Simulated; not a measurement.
Be:
```
Be
1.0
    0.00000     1.57392     1.57392
    1.57392     0.00000     1.57392
    1.57392     1.57392     0.00000
Be
1
Direct
  0.00000   0.00000   0.00000
```

Relaxed with PBEsol. Special points in fractions of this cell's reciprocal vectors: Γ (0.000, 0.000, 0.000); X (0.500, 0.000, 0.500); U (0.625, 0.250, 0.625); K (0.375, 0.375, 0.750); L (0.500, 0.500, 0.500).

Task: List the valence band energies below the Fermi level at these points for plane-wave PAW PBEsol.

Result: In eV from the Fermi level; … stands for the levels above the Fermi level, which are left out; K has the same levels as U and is not listed again.

```json
[
 {"k": "Γ", "below": "-12.01", "above": "…"},
 {"k": "X", "below": "-2.80", "above": "…"},
 {"k": "U", "below": "-0.96", "above": "…"},
 {"k": "L", "below": "-5.44", "above": "…"}
]
```

Space group Fm-3m (fcc (Cu type)). The start of the workflow was typed in or built on a structure type; neither database checked (COD, Materials Project) lists it. It is not the phase usual at ambient conditions (space group No. 194). The PBEsol relaxation kept the symmetry of its start; whether a distortion lowers the energy is not shown.

Potentials: the earlier of the program's two PAW sets. The files were generated under PBE; for other functionals the program regenerates the frozen cores, and for LDA and PBEsol the local potential too.
